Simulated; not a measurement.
Input file for the program:

Input:
```yaml
crystal:
  lattice:
    - [6.2923199166, 0.0, 0.0]
    - [0.0, 7.6471893152, 0.0]
    - [0.0, 0.0, 6.9197686607]
  atoms:
    - { symbol: Ca, position: [0.0, 0.8473319603, 0.25] }
    - { symbol: Ca, position: [0.0, 0.1526680397, 0.75] }
    - { symbol: Ca, position: [0.5, 0.6526680397, 0.75] }
    - { symbol: Ca, position: [0.5, 0.3473319603, 0.25] }
    - { symbol: Cl, position: [0.2373359572, 0.1089015444, 0.4215401823] }
    - { symbol: Cl, position: [0.7626640428, 0.8910984556, 0.5784598177] }
    - { symbol: Cl, position: [0.2626640428, 0.3910984556, 0.9215401823] }
    - { symbol: Cl, position: [0.7373359572, 0.6089015444, 0.0784598177] }
    - { symbol: Cl, position: [0.7373359572, 0.3910984556, 0.5784598177] }
    - { symbol: Cl, position: [0.2626640428, 0.6089015444, 0.4215401823] }
    - { symbol: Cl, position: [0.7626640428, 0.1089015444, 0.0784598177] }
    - { symbol: Cl, position: [0.2373359572, 0.8910984556, 0.9215401823] }
kpoints:
  mp_grid: { grid: [5, 4, 4] }
hamiltonian:
  xc: r2scan
  pseudopotentials: { kind: paw }
scf:
  occupations: { method: gaussian, width: 0.01 }
relax:
  f_tol: 0.01
  max_steps: 60
  cell: { stress_tol: 0.008 }
output: { eigenvalues: true }
```

Output (shortened):

```
Pseudopotential: Ca, paw, valence charge 10
Pseudopotential: Cl, paw, valence charge 7
Functional definition: r2SCAN
Crystal: 12 atoms, lattice volume = 332.969 Å³
Basis set: ecut = 500 eV, 8417 PW (Γ), exchange–correlation on 192×240×216 points (64 copies of the dense FFT grid, shifted against one another)
Bands: 60, of which v1, the nominal top of the filled ones, is band 48 counted from 1 (47 counted from 0)
Symmetry: 8 space group operations
Space group: Pbcn (ITA 60), of the structure as read, at distance tolerance 6.9e-5 Å
k-points: 27 of 80
SCF 1 converged in 7 iterations: F = -15987.722186 eV  dr2 = 5.92e-9
relax step   1: F+E_penalty+E_count = -15987.72218550 eV  Δ(F+E_penalty+E_count) = +0.000e0 eV  max|allowed force component| = 2.922e-3 eV/Å  Δτ_max = 0.0000 Å  P = +0.034 GPa  Ω = 332.969 Å³  (7 SCF iters, dr2 threshold 1.00e-7 eV, accepted)
Crystal: 12 atoms, lattice volume = 333.333 Å³
Basis set: ecut = 500 eV, 8433 PW (Γ), exchange–correlation on 192×240×216 points (64 copies of the dense FFT grid, shifted against one another)
SCF 2 converged in 6 iterations: F = -15987.722204 eV  dr2 = 4.56e-10
relax step   2: F+E_penalty+E_count = -15987.72220355 eV  Δ(F+E_penalty+E_count) = -1.804e-5 eV  max|allowed force component| = 1.773e-3 eV/Å  Δτ_max = 0.0004 Å  P = -0.007 GPa  Ω = 333.333 Å³  energy of the carried Pulay correction = -3.705e-5 eV  (6 SCF …
Crystal: 12 atoms, lattice volume = 333.313 Å³
Basis set: ecut = 500 eV, 8425 PW (Γ), exchange–correlation on 192×240×216 points (64 copies of the dense FFT grid, shifted against one another)
SCF 3 converged in 6 iterations: F = -15987.722215 eV  dr2 = 4.31e-11
relax step   3: F+E_penalty+E_count = -15987.72221483 eV  Δ(F+E_penalty+E_count) = -1.129e-5 eV  max|allowed force component| = 1.112e-3 eV/Å  Δτ_max = 0.0015 Å  P = -0.006 GPa  Ω = 333.313 Å³  energy of the carried Pulay correction = -3.509e-5 eV  (6 SCF …
Crystal: 12 atoms, lattice volume = 333.258 Å³
SCF 4 converged in 6 iterations: F = -15987.722221 eV  dr2 = 3.11e-11
relax step   4: F+E_penalty+E_count = -15987.72222122 eV  Δ(F+E_penalty+E_count) = -6.389e-6 eV  max|allowed force component| = 1.338e-3 eV/Å  Δτ_max = 0.0010 Å  P = +0.004 GPa  Ω = 333.258 Å³  energy of the carried Pulay correction = -2.966e-5 eV  (6 SCF …
Crystal: 12 atoms, lattice volume = 333.263 Å³
SCF 5 converged in 5 iterations: F = -15987.722226 eV  dr2 = 4.55e-11
relax step   5: F+E_penalty+E_count = -15987.72222552 eV  Δ(F+E_penalty+E_count) = -4.294e-6 eV  max|allowed force component| = 5.075e-5 eV/Å  Δτ_max = 0.0007 Å  P = +0.000 GPa  Ω = 333.263 Å³  energy of the carried Pulay correction = -3.014e-5 eV  (5 SCF …
Crystal: 12 atoms, lattice volume = 333.263 Å³
SCF 6 converged in 4 iterations: F = -15987.722247 eV  dr2 = 1.87e-12
relax step   6: F+E_penalty+E_count = -15987.72224714 eV  Δ(F+E_penalty+E_count) = -2.162e-5 eV  max|allowed force component| = 4.870e-5 eV/Å  Δτ_max = 0.0000 Å  P = +0.000 GPa  Ω = 333.263 Å³  stress off target by 5.52e-4 GPa  SCF on the basis re-selected at …
SCF converged after 4 iterations
Stability not checked: this state was not tested for a lower state beside it, because too few of the mixer's solves of this state at the end of the SCF gave a …
Free energy (F): -15987.722247 eV
Harris-Foulkes:  -15987.722247 eV  (|F-HF|=1.82e-12)
Internal energy: -15987.722247 eV  (E = F + TS)
E sigma→0 (E₀):  -15987.722247 eV
Fermi energy:    4.459419 eV
--- Per-component energies (eV) ---
  E_band       = -928.869997
  E_kinetic    = 2400.022239
  E_local      = -5514.921905  (includes V_loc(G=0)·N_el)
  E_nonlocal   = 477.794035
  E_hartree    = 1835.610048
  E_xc         = -1384.212227
  E_vxc        = -1859.479105  (∫ρ·V_xc dr)
  E_paw        = -8787.579603  (= ΣΔE_a)
  E_vpaw       = -207.587653  (= ΣTr[D̂ρ^β])
  E_aug_tail   = 0.000278  (compensation charges beyond the density's cutoff)
  E_vtau       = 104.082057  (kinetic-family band-sum trace: ∫τ·v_τ [+ j·A + Jᵃ·Aᵃ] dr)
  E_ewald      = -5012.461196
  E_core_change = -1.973915  (= ΣΔE_core)
  E_smearing   =  0.000000  (= −TS)
  E_closure    = 0.000000  (closes the sum)
  Σ components = -15987.722247   (vs F -15987.722247, Δ=0.00e0)
--- Forces (eV/Å), atoms counted from 1 ---
  atom   1  Ca     0.00000000     0.00002370     0.00000000
  atom   2  Ca     0.00000000    -0.00002370     0.00000000
  atom   3  Ca     0.00000000    -0.00002370     0.00000000
  atom   4  Ca     0.00000000     0.00002370     0.00000000
  atom   5  Cl     0.00004870    -0.00003388    -0.00000024
  atom   6  Cl    -0.00004870     0.00003388     0.00000024
  atom   7  Cl    -0.00004870     0.00003388    -0.00000024
  atom   8  Cl     0.00004870    -0.00003388     0.00000024
  atom   9  Cl     0.00004870     0.00003388     0.00000024
  atom  10  Cl    -0.00004870    -0.00003388    -0.00000024
  atom  11  Cl    -0.00004870    -0.00003388     0.00000024
  atom  12  Cl     0.00004870     0.00003388    -0.00000024
  max |Σ_I F_I| component: 2.44e-19 eV/Å
--- Stress (GPa, compression-positive) ---
        0.000552       0.000000       0.000000
        0.000000      -0.000350       0.000000
        0.000000       0.000000       0.000037
  P = ⅓ Tr σ = 0.0001 GPa (0.001 kbar)
--- Band table (eV; the first three rows and the last of 27) ---
  k-point 0: bands = ["-38.3852", "-38.3839", "-38.3820", "-38.3819", "-18.5993", "-18.5755", "-18.5733", "-18.5556", "-18.5514", "-18.5327", "-18.5311", "-18.5215", "-18.5188", "-18.5167", "-18.5151", "-18.5054", "-12.2171", "-11.8243", "-11.8075", …
  k-point 1: bands = ["-38.3848", "-38.3836", "-38.3824", "-38.3823", "-18.5877", "-18.5847", "-18.5788", "-18.5658", "-18.5363", "-18.5280", "-18.5267", "-18.5222", "-18.5206", "-18.5175", "-18.5157", "-18.5133", "-12.1579", "-11.8648", "-11.8273", …
  k-point 2: bands = ["-38.3836", "-38.3836", "-38.3829", "-38.3829", "-18.5905", "-18.5905", "-18.5611", "-18.5611", "-18.5445", "-18.5445", "-18.5188", "-18.5188", "-18.5186", "-18.5186", "-18.5155", "-18.5155", "-12.0124", "-12.0124", "-11.8181", …
  k-point 26: bands = ["-38.3833", "-38.3833", "-38.3833", "-38.3833", "-18.5823", "-18.5823", "-18.5816", "-18.5816", "-18.5254", "-18.5254", "-18.5237", "-18.5237", "-18.5186", "-18.5186", "-18.5177", "-18.5177", "-11.8922", "-11.8922", "-11.8854", …
--- Relaxed structure (5 steps of the walk, 5 accepted, 1 SCFs on fresh bases) ---
  F+E_penalty+E_count = -15987.72224714 eV   max|allowed force component| = 4.870e-5 eV/Å   (the final SCF, on the basis selected at the relaxed cell)
  cell:  # Å, volume = 333.2633 Å³
    - [6.286243932961219, 0.0, 0.0]
    - [0.0, 7.656070240639115, 7.851391523027051e-19]
    - [0.0, 7.104546620277744e-19, 6.924530925527923]
  atoms:
    - { symbol: Ca, position: [0.0, 0.8476597487616776, 0.25] }
    - { symbol: Ca, position: [0.0, 0.15234025123832273, 0.7500000000000001] }
    - { symbol: Ca, position: [0.5000000000000001, 0.6523402512383227, 0.7500000000000001] }
    - { symbol: Ca, position: [0.5000000000000001, 0.3476597487616773, 0.25] }
    - { symbol: Cl, position: [0.23741290484480876, 0.10899890200404466, 0.4214928749210763] }
    - { symbol: Cl, position: [0.7625870951551913, 0.8910010979959555, 0.5785071250789237] }
    - { symbol: Cl, position: [0.2625870951551913, 0.39100109799595545, 0.9214928749210763] }
    - { symbol: Cl, position: [0.7374129048448088, 0.6089989020040447, 0.07850712507892368] }
    - { symbol: Cl, position: [0.7374129048448088, 0.39100109799595545, 0.5785071250789237] }
    - { symbol: Cl, position: [0.2625870951551913, 0.6089989020040447, 0.4214928749210763] }
    - { symbol: Cl, position: [0.7625870951551913, 0.10899890200404466, 0.07850712507892368] }
    - { symbol: Cl, position: [0.23741290484480876, 0.8910010979959555, 0.9214928749210763] }
```

Cost: about 6 core-minutes (a rough figure) on shared cores.

The workflow started from a Materials Project entry (that database holds measured and hypothetical structures alike); the Crystallography Open Database copy checked does not list it. COD files the formula under space group No. 58, so this cell is another polymorph or a model. Its standing as an ambient phase is unchecked. The cell was relaxed with r²SCAN under the symmetry of its start; whether a distortion lowers the energy is not shown.

Potentials: the later of the program's two PAW sets.

The program is a plane-wave DFT code.
